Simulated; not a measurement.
A starting guess for K:

```xyz
1
Lattice="-2.6150 2.6150 2.6150 2.6150 -2.6150 2.6150 2.6150 2.6150 -2.6150" Properties=species:S:1:pos:R:3 pbc="T T T"
K      0.0000     0.0000     0.0000
```

### Question
What pressure does the unnamed program at the r²SCAN level (PAW) find here?

### Answer
0.3 GPa.

### Question
Cell and atoms are relaxed under the start's symmetry. What changes?

### Answer
The volume grows by 6.2 % and the energy changes by -4 meV/atom; space group Im-3m. Structure at the end of this first relaxation, on a coarse k-mesh:
```xyz
1
Lattice="-2.6681 2.6681 2.6681 2.6681 -2.6681 2.6681 2.6681 2.6681 -2.6681" Properties=species:S:1:pos:R:3 pbc="T T T"
K      0.0000     0.0000     0.0000
```

The r²SCAN relaxation kept the symmetry of its start.

Potentials: the later of the program's two PAW sets.
